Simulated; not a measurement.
ZnS:
```xyz
6
Lattice="1.9037 1.0991 9.3567 -1.9037 1.0991 9.3567 0.0000 -2.1983 9.3567" Properties=species:S:1:pos:R:3 pbc="T T T"
Zn     0.0000     0.0000     0.0003
Zn     0.0000     0.0000    21.8304
Zn     0.0000     0.0000    15.5909
S      0.0000     0.0000    25.7328
S      0.0000     0.0000    13.2539
S      0.0000     0.0000    19.4974
```

Relaxed with r²SCAN. Special points in fractions of this cell's reciprocal vectors: Γ (0.000, 0.000, 0.000); T (0.500, 0.500, 0.500); H2 (0.824, 0.176, 0.500); H0 (0.500, -0.176, 0.176); L (0.500, 0.000, 0.000); S0 (0.338, -0.338, 0.000); S2 (0.662, 0.000, 0.338); F (0.500, 0.000, 0.500).

Q: List the band energies nearest the valence-band maximum at these points for r²SCAN in a plane-wave PAW code.

A: In eV from the valence-band maximum; about four levels below and three above (degenerate sets whole), none deeper than 8.9 eV; points with the same levels are listed once.

```csv
k,below,above
Γ,-0.71 -0.71 -0.70 -0.70 -0.06 0.00 0.00,2.75 3.84 3.99
T,-0.25 -0.25 -0.24 -0.24,3.67 3.83 3.98
H2,-2.51 -2.26 -1.74 -1.48,4.83 5.15 5.89
L,-2.00 -1.99 -1.33 -0.91,3.73 4.31 4.49
S0,-2.55 -2.16 -1.81 -1.48,4.78 5.37 5.47
F,-1.91 -1.31 -1.31 -1.30,3.76 4.02 4.73
```

Space group R3m. The first step of the workflow began from a Materials Project structure, measured or hypothetical; the Crystallography Open Database files this formula in space group No. 160, but the cells were not matched. It is not the phase usual at ambient conditions (space group No. 186, 216). The r²SCAN relaxation kept the symmetry of its start; its stability against distortions is not shown here.

Potentials: the later of the program's two PAW sets.
